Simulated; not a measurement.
AlN (wurtzite, space group No. 186) at seven volumes, plane-wave PAW PBEsol, shape and atoms relaxed at each. One row is withheld.

```
V (Å³/atom)  P (GPa)  gap on the k-mesh (eV)
-----------  -------  ----------------------
9.518          22.60                    4.87
9.832          13.95                    4.61
10.146             ?                       ?
10.460         -0.01                    4.10
10.774         -5.61                    3.85
11.087        -10.45                    3.62
11.401        -14.63                    3.39
```

Task: Fit the shown pressures and predict the withheld one.

Result: Third-order Birch–Murnaghan: P = (3/2)B₀(x^(7/2) − x^(5/2))[1 + (3/4)(B′ − 4)(x − 1)] with x = (V₀/V)^(2/3). Least squares on the six rows gives V₀ = 10.459 Å³/atom, B₀ = 200.2 GPa, B′ = 3.82. At V = 10.146, x = 1.0205 and P = 6.45 GPa. The run itself gave 6.46 GPa.

Task: Do the same for the gap.

Result: A parabola in y = ln(V/V₀) gives E_g = 4.10 + (-8.2)y + (0)y² eV; at y = -0.0304 that is 4.35 eV. The run gave 4.35 eV.

Space group P6_3mc (wurtzite). Symmetry was held in the PBEsol relaxation.

Potentials: the earlier of the program's two PAW sets. The files were generated under PBE; for other functionals the program regenerates the frozen cores, and for LDA and PBEsol the local potential too.
